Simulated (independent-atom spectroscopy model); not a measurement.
**X-ray reflectivity of ZnSe / Si₃N₄ / Ag / SiO₂**

Model calculation of the specular X-ray reflectivity by Parratt recursion with Névot-Croce roughness and Henke factors; no beam divergence or background; θ is the grazing angle of incidence, not 2θ. Photon energy 6930.3 eV; layers from the top.

```
layer  density (g/cm³)  thickness (nm)  roughness of its top (nm)
 ZnSe             4.56              55                       0.68
Si₃N₄             2.85             2.6                       0.11
   Ag               10            5.66                       0.87
 SiO₂              2.2       substrate                       0.36
```

```tsv
θ (°)	log₁₀ R
0.07	-0.01
0.09	-0.01
0.11	-0.01
0.13	-0.01
0.15	-0.02
0.17	-0.02
0.19	-0.02
0.21	-0.03
0.23	-0.03
0.25	-0.04
0.27	-0.05
0.29	-0.06
0.31	-0.09
0.33	-0.17
0.35	-0.44
0.37	-1.53
0.39	-0.50
0.41	-1.43
0.43	-0.70
0.45	-0.73
0.47	-1.52
0.49	-0.76
0.51	-0.86
0.53	-1.46
0.55	-0.96
0.57	-0.92
0.59	-1.40
0.61	-1.30
0.63	-1.06
0.65	-1.29
0.67	-1.71
0.69	-1.37
0.71	-1.32
0.73	-1.72
0.75	-1.93
0.77	-1.59
0.79	-1.68
0.81	-2.23
0.83	-2.25
0.85	-1.93
```

The reflectivity stays below one half from 0.35° on. Away from its ends the grid shows 8 minima deeper than 0.02 in log₁₀ R, and log₁₀ R is -1.9 at 0.85°.
